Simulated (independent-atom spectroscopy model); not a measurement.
Calculated for a thin film: kinematic factor at the mean atomic weight, Rutherford cross section in the laboratory frame with L'Ecuyer screening, area = atoms × cross section. Energy loss, isotope splitting and nuclear resonances are left out, resolution is ideal, and atoms about as light as the ion give no peak. Conditions: 1.5 MeV ⁴He ions, scattering angle 150°.

Task: Which composition gives this spectrum?

```tsv
energy (keV)	relative intensity
251	9.9
1265	100.0
```

In this model the signal per atom, relative to the largest, is 0.00761 for the peak at 251, 1.00 for the peak at 1265.

A. Sr₂Be₁₅
B. Sr₂Be₁₃
C. SrBe₁₃
D. Sr₃Be₁₁

Result: C. Assignments: 251 Be, 1265 Sr. Intensity over signal per atom gives Be 9.9/0.00761 ≈ 1300, Sr 100.0/1.00 ≈ 100, in the ratio 13 : 1.
